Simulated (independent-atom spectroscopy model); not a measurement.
**Electron backscattering and penetration of KVF₃**

Material: KVF₃, density 3.464 g/cm³ (from a cell in the Crystallography Open Database). Simulated by single-scattering Monte Carlo in a thick homogeneous target (6000 tracks per energy, so values carry statistical noise): Dirac partial-wave elastic cross sections of free atoms and continuous slowing down by the Joy-Luo formula, without straggling or secondary electrons. Tracks are followed down to 3 % of the beam energy or 100 eV, whichever is larger.

Beam tilt 70° from the normal.

```
beam (keV)  backscatter coefficient  mean exit energy / beam energy  depth holding 99 % of tracks (nm)  median deposition depth (nm)  radius holding 90 % of exits (nm)
         3                     0.49                            0.75                                 93                            21                                 68
         7                     0.49                            0.77                                370                            91                                260
        15                     0.51                            0.78                               1300                           330                                960
```

Run: 0.44 s of CPU time on 1 thread of Intel(R) Xeon(R) Processor @ 2.60GHz (shared host), peak memory 0.87 GiB.
